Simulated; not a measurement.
Here is the system:

BaF₂:
```cif
data_Ba4F8
_chemical_formula_sum 'Ba4 F8'
_space_group_name_H-M_alt 'Fm-3m'
_space_group_IT_number 225
_space_group_name_Hall '-F 4 2 3'
_cell_length_a 6.13722
_cell_length_b 6.13722
_cell_length_c 6.13722
_cell_angle_alpha 90.000
_cell_angle_beta 90.000
_cell_angle_gamma 90.000
loop_
_atom_site_label
_atom_site_type_symbol
_atom_site_symmetry_multiplicity
_atom_site_Wyckoff_symbol
_atom_site_fract_x
_atom_site_fract_y
_atom_site_fract_z
_atom_site_occupancy
Ba1 Ba 4 a 0.00000 0.00000 0.00000 1
F1 F 8 c 0.25000 0.25000 0.25000 1
```
(The calculation used a cell of 3 atoms; values per cell refer to that cell.)

This is the PBEsol-relaxed structure.

Q: All from the unnamed program at the PBEsol level (PAW), unless another level is named. Estimate the electronic dielectric constant ε∞ (DFPT).

A: 2.42.

Q: Predict the Born charges (a third of the trace).

A: Ba +2.62, F -1.31 e.

Q: Give the static dielectric constant ε0 (ions relaxed, cell fixed).

A: 8.50.

Symmetry was held in the PBEsol relaxation. Spin–orbit coupling is left out wherever it is not named.

Potentials: the earlier of the program's two PAW sets. The files were generated under PBE; for other functionals the program regenerates the frozen cores, and for LDA and PBEsol the local potential too.
